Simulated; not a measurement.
GaAs in space group P6_222 (No. 180; Ga on 3d, As on 3c) at seven volumes, DFT-PBEsol with PAW potentials, shape and atoms relaxed at each. One row is withheld.

```json
[
 {"V (Å³/atom)": "18.627", "P (GPa)": "8.72"},
 {"V (Å³/atom)": "19.241", "P (GPa)": "?"},
 {"V (Å³/atom)": "19.855", "P (GPa)": "2.44"},
 {"V (Å³/atom)": "20.469", "P (GPa)": "0.01"},
 {"V (Å³/atom)": "21.083", "P (GPa)": "-2.04"},
 {"V (Å³/atom)": "21.697", "P (GPa)": "-3.74"},
 {"V (Å³/atom)": "22.311", "P (GPa)": "-5.17"}
]
```

### Question
Fit the shown pressures and predict the withheld one.

### Answer
P = (3/2)B₀(x^(7/2) − x^(5/2))[1 + (3/4)(B′ − 4)(x − 1)] with x = (V₀/V)^(2/3). Least squares on the six rows gives V₀ = 20.472 Å³/atom, B₀ = 73.8 GPa, B′ = 4.75. At V = 19.241, x = 1.0422 and P = 5.30 GPa. The run itself gave 5.33 GPa.

The start of the workflow was typed in or built on a structure type; neither database checked (COD, Materials Project) lists it. It is not the phase usual at ambient conditions (space group No. 216). Symmetry was held in the PBEsol relaxation; whether a distortion lowers the energy is not shown.

Potentials: the earlier of the program's two PAW sets. The files were generated under PBE; for other functionals the program regenerates the frozen cores, and for LDA and PBEsol the local potential too.
